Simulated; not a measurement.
# Cm3Pt in the antiAuCu3 structure

Level of theory: DFT, LDA, scalar-relativistic, collinear spin; plane waves to 420 eV with PAW datasets, 8×8×8 k-mesh, Gaussian smearing of 0.05 eV; PAW files: the program's generated set soft_2.

```
Cm Pt
1.0
     4.61918    0.00000    0.00000
     0.00000    4.61918    0.00000
     0.00000    0.00000    4.61918
Cm Pt
3 1
Cartesian
  0.0000 2.3096 2.3096
  2.3096 2.3096 0.0000
  2.3096 0.0000 2.3096
  0.0000 0.0000 0.0000
```

The cell came from substitution into a structure type; no database entry of this phase was matched, which doesn't show that none exists.

Magnetic state: ferromagnetic, site spin moments Cm 6.72; Pt 0.12 μB.

At this volume the pressure is -6.1 GPa, so the search was stopped short, and this level's equilibrium lies at a smaller volume.

Path: Γ–X–M–Γ–R–X | R–M, with Γ = (0.000, 0.000, 0.000), X = (0.000, 0.500, 0.000), M = (0.500, 0.500, 0.000), R = (0.500, 0.500, 0.500) in reciprocal vectors of the calculation's cell.

Levels between -3 and 5 eV from the Fermi level at the path's named points:
| point | spin | below E_F (eV) | above E_F (eV) |
| --- | --- | --- | --- |
| Γ | up | -2.82 -2.82 -2.82 -2.81 -2.81 -2.81 -2.78 -2.78 -2.78 -2.51 -2.51 -2.51 -2.42 -2.42 -2.42 -2.32 -2.32 -2.26 -2.26 -2.26 -0.41 -0.41 -0.41 | 0.64 0.64 3.98 3.98 3.98 |
| Γ | down |  | 0.05 0.43 0.43 0.43 0.58 0.58 0.58 0.59 0.59 0.59 0.62 0.62 0.62 0.97 0.97 0.97 1.13 1.13 1.13 1.23 1.23 1.32 1.32 1.34 1.34 1.34 4.90 4.90 4.90 |
| X | up | -3.00 -2.99 -2.84 -2.81 -2.73 -2.73 -2.71 -2.71 -2.67 -2.67 -2.65 -2.65 -2.52 -2.52 -2.51 -2.38 -2.32 -2.28 -2.03 -2.03 -1.79 -1.56 -0.59 -0.11 -0.11 | 2.15 2.28 2.46 2.46 2.93 3.70 4.07 4.07 4.34 |
| X | down | -2.73 -2.73 -2.59 -1.24 -0.37 | 0.06 0.08 0.08 0.46 0.55 0.55 0.55 0.66 0.66 0.77 0.77 0.84 0.88 0.89 0.93 0.93 1.11 1.22 1.22 1.22 1.51 1.51 1.58 3.41 3.52 4.00 4.00 4.62 |
| M | up | -3.00 -2.92 -2.92 -2.87 -2.82 -2.82 -2.77 -2.66 -2.66 -2.59 -2.58 -2.54 -2.46 -2.40 -2.40 -2.27 -2.25 -2.19 -2.11 -2.11 -2.08 -2.08 -1.90 -0.54 | 0.12 0.28 0.28 0.55 2.72 2.72 3.23 3.23 3.56 4.19 |
| M | down | -2.85 -2.76 -2.76 -2.52 -1.33 -1.33 -0.73 -0.30 -0.08 -0.08 | 0.38 0.38 0.43 0.54 0.58 0.75 0.80 0.80 0.80 0.94 0.96 0.96 1.16 1.16 1.21 1.35 1.40 1.50 1.76 1.97 1.99 1.99 4.27 4.27 4.58 4.58 |
| R | up | -2.92 -2.92 -2.83 -2.83 -2.83 -2.76 -2.76 -2.45 -2.45 -2.45 -2.43 -2.43 -2.43 -2.28 -2.28 -2.23 -2.23 -2.23 -2.11 -1.12 -1.12 -1.12 | 1.41 1.41 1.41 1.98 1.98 1.98 3.84 4.20 4.20 4.20 |
| R | down | -2.64 -2.64 -0.32 -0.32 -0.32 -0.07 | 0.10 0.10 0.10 0.45 0.45 0.45 0.48 0.48 0.94 0.94 0.94 1.12 1.12 1.12 1.30 1.30 1.37 1.37 1.37 1.53 2.66 2.66 2.66 2.95 2.95 2.95 |

Task: By these bands, is it a metal or an insulator, and if it has a gap, where are the band edges on this path?

Result: A metal: bands cross the Fermi level.

Without a U the 5f levels of Cm lie too near the Fermi level, so their share of the states there, and what hangs on it, is overstated. Spin–orbit coupling, which matters for such heavy elements, is left out. The run wasn't fully tested for a lower electronic state. The program found that the saved state from which it went on wasn't the lowest. Site moments are of spin, integrated over atomic spheres. No antiparallel order was tried.

Run time: the run behind this (4 atoms in its input, 2 SCF iterations) needed 51 s (wall time) on 4 threads (processor not recorded). The program was a development build.
